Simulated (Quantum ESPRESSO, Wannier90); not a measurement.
# Tight-binding from DFT: ZrO2 (fluorite)

```
ZrO2
1.0
    0.00000     2.54508     2.54508
    2.54508     0.00000     2.54508
    2.54508     2.54508     0.00000
Zr O
1 2
Direct
  0.00000   0.00000   0.00000
  0.25000   0.25000   0.25000
  0.75000   0.75000   0.75000
```

Structure: Materials Project mp-1565, symmetrised, not relaxed again. COD (Crystallography Open Database) records the formula in this space group. Ideal cubic forms of this type are often high-temperature phases that distort on cooling; symmetry holds the cell here, and its stability was not tested. Method: PBEsol plane waves in Quantum ESPRESSO 7.5 (PseudoDojo norm-conserving files, 68 Ry, spinors with spin-orbit coupling), Bloch states on a 4×4×4 mesh through Γ, Wannier90 4.0.1. Density: 10×10×10 mesh, cold smearing 0.01 Ry.

The lattice is scaled uniformly with fixed fractional positions, and at each scale an atom-like model (Zr d, O p; disentangled, num_iter = 0) is made. Listed is the largest hopping of each kind of orbital pair shown, with the distance of the two functions' centres at scale 1; the mesh was not varied.

| scale | gap (eV) | modulus of t, O2 pz↑–Zr1 dxy↑ at 2.20 Å (eV) | modulus of t, O2 pz↑–O3 pz↑ at 2.55 Å (eV) |
|---|---|---|---|
| 0.960 | 3.607 | 1.278 | 0.836 |
| 0.980 | 3.452 | 1.187 | 0.808 |
| 1.000 | 3.297 | 1.104 | 0.778 |
| 1.020 | 3.134 | 1.027 | 0.746 |
| 1.040 | 2.973 | 0.956 | 0.715 |

With |t| ∝ d^(−η), find η for each hopping from the ends of the series, and the volume deformation potential of the gap at scale 1.


- O2 pz↑–Zr1 dxy↑ at 2.20 Å: η = −ln(0.956/1.278)/ln(1.040/0.960) = 3.6
- O2 pz↑–O3 pz↑ at 2.55 Å: η = −ln(0.715/0.836)/ln(1.040/0.960) = 2.0
Harrison's rules would take η = 3.5, 2.0 for these pairs; they describe atomic orbitals, while these are orthogonalised and change shape with the volume.
Volume deformation potential of the gap: dE_g/d ln V = (3.134 − 3.452)/(3 ln(1.020/0.980)) = -2.6 eV.
